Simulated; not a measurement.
GeSe:
```yaml
crystal:
  lattice:
    - [8.63514, 0.00000, 0.00000]
    - [0.00000, 3.77104, 0.00000]
    - [0.00000, 0.00000, 6.00634]
  atoms:
    - { symbol: Ge, position: [0.51348, 0.25000, 0.75980] }
    - { symbol: Ge, position: [0.01348, 0.25000, 0.74020] }
    - { symbol: Ge, position: [0.48652, 0.75000, 0.24020] }
    - { symbol: Ge, position: [0.98652, 0.75000, 0.25980] }
    - { symbol: Se, position: [0.82701, 0.25000, 0.08573] }
    - { symbol: Se, position: [0.32701, 0.25000, 0.41427] }
    - { symbol: Se, position: [0.17299, 0.75000, 0.91427] }
    - { symbol: Se, position: [0.67299, 0.75000, 0.58573] }
```

Relaxed with r²SCAN.

Question: Map the electron localisation function on the plane through (0.513, 0.250, 0.760) spanned by u = [1, 0, 0] and v = [0, 0, 1] in lattice vectors, from DFT-r²SCAN with PAW potentials.

Answer: x is the fraction of u, y of v (the angle between them is 90°; rows are the nearest grid lines); atoms in the plane: Ge at (0.00, 0.00), Ge at (0.50, 0.98), Se at (0.31, 0.33), Se at (0.81, 0.65).
```
|.  ---:.    .:=++-.   ---:.     :+++-. .|
|  .---:.     :+*+=.   -=-:.    .:=++-.  |
|::----:.     :*##*=::=+=-. ..-=+++++=-::|
|---:-:..     .*%%#*+++++-..:=*#####*==--|
|::::::..     .=%@%##***+:.:+#%@@@@%%*=-:|
|:.....        .-*%@@%*=..-#@@@@@@@@@%*=:|
|:.             .:=+*+-:..=%@@@%**#%@%#=:|
|:.               .:::.  :*@@@@*--=#%%#+:|
|:.                      -#@@@%=..-*%%#+:|
|:.        .::::..       -#@@@@*=-+#%#*+:|
|:       .-=+++=-:..     :*%@@@%###%%#*=:|
|.      :=*#####*=-..    .=%@@@@@%%%%#+-.|
|     .-#%@@@@@%%#*=:     .-*#%%%%##*=:. |
|     .+%@@@@%%%%%#*-      .-+*##**+-:.  |
|     :*@@@@%*+*%%#*=.      .:-===-:..   |
|    .-#@@@%=..:*%%#+.                   |
|..   :#@@@%+:.-*%%#+.                ...|
|=-:..:+%@@@#==*%%%#=.              .:-==|
|##+:..=%@@@@%#%@@%#=..            :=*#%#|
|###*=..-*%@@@@@@%#+-::::..      .-#@@%%#|
|***++:..-*%%%%%%#+=-:::::..     .+%%%#**|
|-=++=-...-+*****+==-----::.     :*%##*=-|
|  .-=-:.   ..:=+==.  .---:.     :+**=.  |
|.  ---:.    .:=++-.   ---:.     :+++-. .|
```
Scale: ten equal steps from -0.005 (start of ' ') to 0.852 (end of '@'), in the order ' .:-=+*#%@'; x runs from 0.000 to 1.00, y from 0.000 (bottom) to 1.00 (top).

The density is the valence pseudo-density with augmentation charge, so density and ELF within about 1 Å of a nucleus are not all-electron values.

Space group Pnma. The r²SCAN relaxation kept the symmetry of its start. The volume moved by 50 % from the start of the relaxation.

Potentials: the later of the program's two PAW sets.
